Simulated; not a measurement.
Theory: DFT PBE, scalar-relativistic, plane waves, PAW. All cells share a 420 eV cutoff and Γ-centred k meshes spaced at most about 0.3 Å⁻¹ (about 0.25 or finer for metals, 2π included). Spin is collinear in cells that carry moments; the others ran without spin or lost their moments.

These are static total energies at zero pressure.

Compare these two cells of ScI₂Cl, each relaxed at this level.

A. (parallel moments up to 0.6 μB)

Space group P4/mmm (No. 123). a = 4.826 Å, b = 4.826 Å, c = 5.682 Å, α = 90.00°, β = 90.00°, γ = 90.00°
```json
{"atom": "Sc", "site": "1b", "symmetry": "4/mmm", "x": "0.0000", "y": "0.0000", "z": "0.5000"}
{"atom": "I", "site": "1a", "symmetry": "4/mmm", "x": "0.0000", "y": "0.0000", "z": "0.0000"}
{"atom": "I", "site": "1d", "symmetry": "4/mmm", "x": "0.5000", "y": "0.5000", "z": "0.5000"}
{"atom": "Cl", "site": "1c", "symmetry": "4/mmm", "x": "0.5000", "y": "0.5000", "z": "0.0000"}
```

B. (no moments)

Space group P6/mmm (No. 191). a = 4.332 Å, b = 4.332 Å, c = 11.011 Å, α = 90.00°, β = 90.00°, γ = 120.00°
| atom | site | symmetry | x | y | z |
| --- | --- | --- | --- | --- | --- |
| Sc | 1b | 6/mmm | 0.0000 | 0.0000 | 0.5000 |
| I | 2e | 6mm | 0.0000 | 0.0000 | 0.2599 |
| Cl | 1a | 6/mmm | 0.0000 | 0.0000 | 0.0000 |

Task: Which is lower in energy, and by how much?

Result: A is lower, by 0.31 eV/atom. A has space group P4/mmm (No. 123), 33.1 Å³/atom and no gap on its mesh; B has space group P6/mmm (No. 191), 44.7 Å³/atom and no gap. Counting Cl or I atoms around Sc (for each partner element, those within 1.25 times its shortest distance or 1.15 times the sum of covalent radii, where it is the nearest in units of that sum or under 1.3; a plus sign parts groups by distance over the sum of covalent radii), A has Sc 2+4 and B has Sc 2. Their magnetic states differ too, which can make part of the margin. Both come from invented guesses.

No dispersion correction is applied, so the spacing and binding between layers, chains or molecules are poorly described (P6/mmm), and this can change margins and order among such cells. These runs have no spin–orbit coupling, which can matter for I. Another magnetic order may lie lower. Cells relaxed within their symmetry can be saddle points.
